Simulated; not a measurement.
Starting cell, hypothetical SiO$_{2}$ (CdI2 type):

```
CELL_PARAMETERS angstrom
      2.67011     0.00000     0.00000
     -1.33506     2.31239     0.00000
      0.00000     0.00000     4.50843
ATOMIC_POSITIONS crystal
  Si 0.00000 0.00000 0.00000
  O  0.66667 0.33333 0.20218
  O  0.33333 0.66667 0.79782
```

Two-dimensional scan of atom 2 (O, nearest neighbour Si at 1.791 Å; its periodic images, 2.7 Å or more away, move with it): u runs along (1.000, 0.000, 0.000), v along (0.000, 1.000, 0.000) (Cartesian). Cell and other atoms are fixed.

Calculation: PBEsol-D3(BJ) (plane waves to 420 eV, PAW, scalar-relativistic). k mesh 11×11×6 (Γ-centred), Fermi-Dirac smearing 0.05 eV. E stands for the smeared free energy. Points where atoms come too close for the PAW data are left out (x in tables, blank in figures). SiO2 was placed on the CdI2 prototype; in this space group it isn't among the measured cells at hand, so it is a hypothetical phase, unless it forms under other conditions; the measured ambient cells at hand have space group No. 92 or 136 or 152 or 180. SiO2 was relaxed with its symmetry unable to fall.

Changes of ΔE (meV/cell) from the point u = 0.000 Å, v = 0.000 Å when one coordinate moves alone (two changes are said to add if the coupling is within 5 % of the smaller one, nearly so within 20 %):

| point | change |
|---|---|
| u = 0.000 Å, v = -0.590 Å | 1481.7 |
| u = 0.000 Å, v = -0.295 Å | 465.9 |
| u = -0.590 Å, v = 0.000 Å | 2631.4 |
| u = -0.295 Å, v = 0.000 Å | 607.7 |
| u = 0.295 Å, v = 0.000 Å | 607.7 |
| u = 0.590 Å, v = 0.000 Å | 2631.4 |
| u = 0.000 Å, v = 0.295 Å | 756.2 |

### Question
Do the two effects add at u = 0.295 Å, v = 0.295 Å? Give the computed change.

### Answer
The sum of the single changes is 607.7 + (756.2) = 1363.9; the calculation gives 961.2, so the coupling contributes -402.7 (over 20 % of the smaller single change, not additive).

### Question
What is the change at u = -0.295 Å, v = -0.590 Å, where both move, and how far is it from the sum?

### Answer
The sum of the single changes is 607.7 + (1481.7) = 2089.4; the calculation gives 3009.6, so the coupling contributes 920.2 (over 20 % of the smaller single change, not additive).

### Question
Do the two effects add at u = -0.590 Å, v = 0.295 Å? Give the computed change.

### Answer
The sum of the single changes is 2631.4 + (756.2) = 3387.6; the calculation gives 1774.6, so the coupling contributes -1613.0 (over 20 % of the smaller single change, not additive).

(A displaced cell: forces are minus the slopes of the energy, force constants its curvatures, and phonons follow from these.)
